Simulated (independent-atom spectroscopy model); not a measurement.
Model calculation of the angle-resolved photoelectron peak ratio of a uniform film on a substrate, with effective attenuation lengths from TPP-2M inelastic mean free paths (nominal band gaps) corrected for elastic scattering by the single-scattering albedo, Dirac-Hartree-Slater cross sections, magic-angle geometry in the dipole approximation. Angles are from the surface normal. Film SiC (2.98 g/cm³) on GaAs (5.32 g/cm³), photon energy 1486.7 eV, peaks C 1s (film) and Ga 2p3/2 (substrate).

Attenuation lengths: 2.37 nm for the film peak in the film, 0.890 nm for the substrate peak in the film and 0.826 nm in the substrate.

Problem. The model is R = R∞·[1 − exp(−d/(L_f cos θ))]/exp(−d/(L_s cos θ)), with L_f and L_s the lengths of the film and substrate peaks in the film, and R∞ = 0.2697 the ratio of the two bulk signals. How thick is the film?

```
emission angle (°)  film/substrate ratio
                 0                  25.1
                10                  27.1
                20                  34.7
                30                  54.5
                40                   115
                45                   196
```

Solution. d = 4.2 nm. At normal emission 1 − exp(−d/L_f) = 0.830 and exp(−d/L_s) = 0.00893, which gives R ≈ 25.1.
